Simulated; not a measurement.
The end point of a relaxation of AlNi3. Space group Pm-3m (No. 221), Cu3Au type. All values below come from PBEsol (plane waves to 420 eV, PAW, scalar-relativistic).

Space group Pm-3m (No. 221); a = b = c = 3.5192 Å, α = β = γ = 90.00°

| atom | site | symmetry | x | y | z |
|---|---|---|---|---|---|
| Al | 1a | m-3m | 0.0000 | 0.0000 | 0.0000 |
| Ni | 3c | 4/mm.m | 0.0000 | 0.5000 | 0.5000 |

```yaml
volume_per_atom: 10.90 Å³
band_gap: no gap (metallic)
Density of states at the Fermi level: about 0.91 states/eV/atom (0.05 eV Fermi–Dirac broadening, 13×13×13 k-mesh)
magnetic_moment: net 0.16 μB/atom, ferromagnetic
shortest_distances: Al–Ni 2.49 Å; Ni–Ni 2.49 Å; Al–Al 3.52 Å
k-mesh: 13×13×13
```

Spin state reached: ferromagnetic (net 0.16 μB/atom), from parallel starting moments; other spin orders were not run from this start.

The run could not lose the symmetry of its start.

All atoms sit on sites fixed by symmetry, so only the cell could relax.
